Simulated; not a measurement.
The relaxed structure here is a generated cell of Si2W: the first start was made by placing the elements on the sites of a structure type, and the end was not matched to a known phase here, so it may be hypothetical. Known forms of Si2W include space group No. 139.

A relaxed structure of Si$_{2}$W. Space group Cmcm (No. 63), AFLOW prototype A2B_oC12_63_2c_c (C49, as in ZrSi2). These are PBE (plane waves to 420 eV, PAW, scalar-relativistic) values and carry that method's errors.

```xyz
6
Lattice="1.7255 -7.7766 0.0000 1.7255 7.7766 0.0000 0.0000 0.0000 3.3660" Properties=species:S:1:pos:R:3 pbc="T T T"
Si     1.7255    -6.8283     2.5245
Si     1.7255     6.8283     0.8415
Si     1.7255     3.9198     2.5245
Si     1.7255    -3.9198     0.8415
W      1.7255    -2.0019     2.5245
W      1.7255     2.0019     0.8415
```

```json
{
  "volume_per_atom": "15.06 Å³",
  "band_gap": "zero (metallic)",
  "Density of states at the Fermi level": "about 0.37 states/eV/atom (0.05 eV Fermi–Dirac broadening, 14×14×14 k-mesh)",
  "shortest_distances": "Si–Si 2.41 Å; Si–W 2.53 Å; W–W 3.37 Å",
  "k-mesh": "14×14×14"
}
```

Band energies at high-symmetry points (eV from the Fermi level; labels of this space group; no spin-orbit coupling), from −5 eV up to 1.9 eV:

| point | energies |
|---|---|
| Γ | -4.89 -4.39 -4.18 -3.80 -3.67 -3.31 -2.09 -1.82 -0.89 -0.85 0.29 0.41 0.73 1.48 1.82 |
| Y | -4.39 -4.25 -3.71 -3.69 -2.73 -1.83 -1.12 -1.06 -0.66 0.23 0.48 1.09 1.37 1.38 1.88 |
| C0 | -3.70 -2.93 -2.68 -2.67 -2.50 -1.46 -1.34 -0.71 0.38 1.48 1.63 |
| Σ0 | -3.70 -2.93 -2.68 -2.67 -2.50 -1.46 -1.34 -0.71 0.38 1.48 1.63 |
| Z | -2.90 -2.90 -2.85 -2.85 -2.26 -2.26 -1.53 -1.53 |
| A0 | -4.57 -4.57 -3.99 -3.99 -2.97 -2.97 -0.49 -0.49 0.93 0.93 1.85 1.85 |
| E0 | -4.57 -4.57 -3.99 -3.99 -2.97 -2.97 -0.49 -0.49 0.93 0.93 1.85 1.85 |
| T | -3.56 -3.56 -2.76 -2.76 -2.19 -2.19 -1.84 -1.84 |

No spin polarisation in the result.

The run could not lose the symmetry of its start: the end is stationary, and may be a saddle point rather than a minimum.
